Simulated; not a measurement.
All numbers below come from DFT PBE, scalar-relativistic, plane waves, PAW. Plane waves to 420 eV, a 10×10×10 mesh through Γ for the 6-atom cell and 0.10 eV Gaussian smearing; collinear spin.

The zero of energy is the elements' standard structures at the same level (F₂ as a molecule); no fitted shifts are applied.

Question: Suggest a trial structure for a cubic metal with formula CsAlF4, with a formation energy near −0.89 eV/atom, about 17 Å³ per atom and a net moment near 0.3 μB per atom, in a cell of 6 atoms.

Answer: CsAlF4, space group F-43m (No. 216). Cs has 12 F at 3.07 Å and 4 Al at 3.20 Å; Al has 12 F at 3.06 Å and 4 Cs at 3.20 Å; F is surrounded by 6 F at 2.57–2.66 Å, 3 Al at 3.06 Å and 3 Cs at 3.07 Å.

```
Cs Al F
1.0
     0.00000    3.69533    3.69533
     3.69533    0.00000    3.69533
     3.69533    3.69533    0.00000
Cs Al F
1 1 4
Direct
  0.75000 0.75000 0.75000
  0.00000 0.00000 0.00000
  0.88107 0.37298 0.37298
  0.37298 0.37298 0.37298
  0.37298 0.88107 0.37298
  0.37298 0.37298 0.88107
```

* Volume per atom: 16.82 Å³
* Density: 3.88 g/cm³
* Energy over the elements: −0.89 eV/atom
* Gap on the 10×10×10 mesh of the 6-atom cell: 0 eV (a metal)
* Net moment per atom: 0.33 μB
* Moment by site: Al 0.2; F 0.4 (×4) μB

It was reached by relaxing an invented guess, and it needn't be the stable form of this composition. Other answers may fit too; this one was computed.

Another magnetic order may lie lower. A structure relaxed within its symmetry needn't be a true minimum. Site moments count only spheres around the atoms; the net moment includes the space between them.

Wall-clock times with 6 atoms in the input, where recorded: PBE single point, 8.7 s; PBE cell relaxation (2 runs), 82 s to 3.3 min each. They ran on one thread of Arm Neoverse V1. Launch command: `dft run input.yaml --threads 1 --pin off --max-ram 2048MiB --backend cpu --events-out ev --progress --plain --runs-dir out`. The times give a sense of scale, and aren't a controlled comparison. The hosts were shared with other jobs. The program was a development build.
